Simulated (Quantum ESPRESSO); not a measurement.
pw.x input (Quantum ESPRESSO 7.5; PBE, PseudoDojo stringent norm-conserving files, scalar-relativistic):

```
&CONTROL
  calculation = 'scf'
  pseudo_dir = './pseudo'
  outdir = './out'
  tprnfor = .true.
  tstress = .true.
/
&SYSTEM
  ibrav = 0
  nat = 5
  ntyp = 3
  ecutwfc = 88.0
  ecutrho = 352.0
  occupations = 'smearing'
  smearing = 'fd'
  degauss = 0.002
  nbnd = 31
/
&ELECTRONS
  conv_thr = 5e-10
/
ATOMIC_SPECIES
Cl 35.4500 Cl.upf
Cs 132.9055 Cs.upf
Pb 207.2000 Pb.upf
CELL_PARAMETERS angstrom
  3.962917037376   2.287991218305   3.260761106000
 -3.962917037376   2.287991218305   3.260761106000
  0.000000000000  -4.575982436610   3.260761106000
ATOMIC_POSITIONS crystal
Cl   0.500000000000   0.018453333200   0.981546666800
Cl   0.981546666800   0.500000000000   0.018453333200
Cl   0.018453333200   0.981546666800   0.500000000000
Cs   0.500000000000   0.500000000000   0.500000000000
Pb   0.000000000000   0.000000000000   0.000000000000
K_POINTS automatic
6 6 6 0 0 0
```

End of the output:

```

[...]
     the Fermi energy is     5.3710 ev
!    total energy              =    -565.28079313 Ry
     estimated scf accuracy    <          1.6E-11 Ry
     smearing contrib. (-TS)   =       0.00000000 Ry
     internal energy E=F+TS    =    -565.28079313 Ry
     The total energy is F=E-TS. E is the sum of the following terms:
     one-electron contribution =    -392.05945482 Ry
     hartree contribution      =     201.16136453 Ry
     xc contribution           =    -108.78090080 Ry
     ewald contribution        =    -265.60180204 Ry
     convergence has been achieved in   9 iterations
     Forces acting on atoms (cartesian axes, Ry/au):
     atom    1 type  1   force =     0.00020177   -0.00034947   -0.00000000
     atom    2 type  1   force =     0.00020177    0.00034947    0.00000000
     atom    3 type  1   force =    -0.00040353    0.00000000    0.00000000
     atom    4 type  2   force =    -0.00000000    0.00000000    0.00000000
     atom    5 type  3   force =     0.00000000    0.00000000    0.00000000
     Total force =     0.000699     Total SCF correction =     0.000004
     Computing stress (Cartesian axis) and pressure
          total   stress  (Ry/bohr**3)                   (kbar)     P=       14.89
   0.00010175  -0.00000000   0.00000000           14.97       -0.00        0.00
   0.00000000   0.00010175   0.00000000            0.00       14.97        0.00
   0.00000000  -0.00000000   0.00010018            0.00       -0.00       14.74
```
In a gapped system the printed Fermi energy is only some level inside the gap.

Spin-orbit coupling is not included.

Geometry relaxed with PBEsol.
